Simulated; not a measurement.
Data sheet: CdSnN2 (DFT)

CdSnN₂:
```cif
data_Cd4N8Sn4
_chemical_formula_sum 'Cd4 Sn4 N8'
_space_group_name_H-M_alt 'P 1'
_space_group_IT_number 1
_cell_length_a 6.05145
_cell_length_b 7.13458
_cell_length_c 5.72460
_cell_angle_alpha 90.000
_cell_angle_beta 90.000
_cell_angle_gamma 90.000
loop_
_space_group_symop_operation_xyz
  'x, y, z'
loop_
_atom_site_label
_atom_site_type_symbol
_atom_site_fract_x
_atom_site_fract_y
_atom_site_fract_z
_atom_site_occupancy
Cd1 Cd 0.58314 0.87578 0.99777 1
Cd2 Cd 0.41686 0.12422 0.49777 1
Cd3 Cd 0.91686 0.37578 0.49777 1
Cd4 Cd 0.08314 0.62422 0.99777 1
Sn1 Sn 0.57773 0.37421 0.99956 1
Sn2 Sn 0.42227 0.62579 0.49956 1
Sn3 Sn 0.92227 0.87421 0.49956 1
Sn4 Sn 0.07773 0.12579 0.99956 1
N1 N 0.56691 0.38913 0.36060 1
N2 N 0.43309 0.61087 0.86060 1
N3 N 0.93309 0.88913 0.86060 1
N4 N 0.06691 0.11087 0.36060 1
N5 N 0.59641 0.86069 0.39206 1
N6 N 0.40359 0.13931 0.89206 1
N7 N 0.90359 0.36069 0.89206 1
N8 N 0.09641 0.63931 0.39206 1
```

Space group Pna2_1 (No. 33); conventional cell a = 6.051 Å, b = 7.135 Å, c = 5.725 Å, α = 90.00°, β = 90.00°, γ = 90.00°.

Method: DFT-PBEsol with PAW potentials. Geometry: relaxed at this level of theory. Other levels are named where they apply.

**Cell and energy**

```yaml
volume_per_atom: 15.45 Å³
density: 6.96 g/cm³
Formation energy from the elements (no fitted shifts): 0.16 eV/atom
```

**Electronic structure**

```yaml
electronic_character: no gap, with almost no states at the Fermi level (zero-gap or semimetallic)
Density of states at the Fermi level: 0.01 states/eV per atom (mean over ±0.08 eV)
Gap with spin–orbit coupling: none (metallic)
```

**Mechanics**

```yaml
Bulk modulus (Birch–Murnaghan fit): 129 GPa
Pressure derivative B′: 4.7
```

The first step of the workflow began from a Materials Project structure, measured or hypothetical; the Crystallography Open Database copy checked does not list it. Whether it is the stable phase at ambient conditions was not checked. The PBEsol relaxation kept the symmetry of its start; its stability against distortions is not shown here. Its formation energy is positive at this level, so the cell may be metastable or incomplete. The references are the lowest solids computed at this level, not always the standard phases (solids in place of the gases). Spin–orbit coupling is left out wherever it is not named.

Potentials: the later of the program's two PAW sets.
